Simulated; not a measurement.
LiSn in space group P2/m (No. 10; Li on 2n, Sn on 2m, Li on 1e, Sn on 1a) at seven volumes, the unnamed program at the PBE level (PAW), shape and atoms relaxed at each. One row is withheld.

| V (Å³/atom) | P (GPa) |
|---|---|
| 18.993 | 3.88 |
| 19.619 | 2.38 |
| 20.245 | 1.10 |
| 20.871 | 0.00 |
| 21.497 | -0.96 |
| 22.124 | -1.76 |
| 22.750 | ? |

Problem. Fit the shown pressures and predict the withheld one.

Solution. P = (3/2)B₀(x^(7/2) − x^(5/2))[1 + (3/4)(B′ − 4)(x − 1)] with x = (V₀/V)^(2/3). Least squares on the six rows gives V₀ = 20.868 Å³/atom, B₀ = 34.0 GPa, B′ = 4.07. At V = 22.750, x = 0.9441 and P = -2.46 GPa. The run itself gave -2.43 GPa.

The workflow started from an entry of the Crystallography Open Database (COD). Whether it is the stable phase at ambient conditions was not checked. The cell was relaxed with PBE under the symmetry of its start; its stability against distortions is not shown here. Scalar-relativistic: spin–orbit coupling is off unless named, which matters more the heavier the elements.

Potentials: the later of the program's two PAW sets.
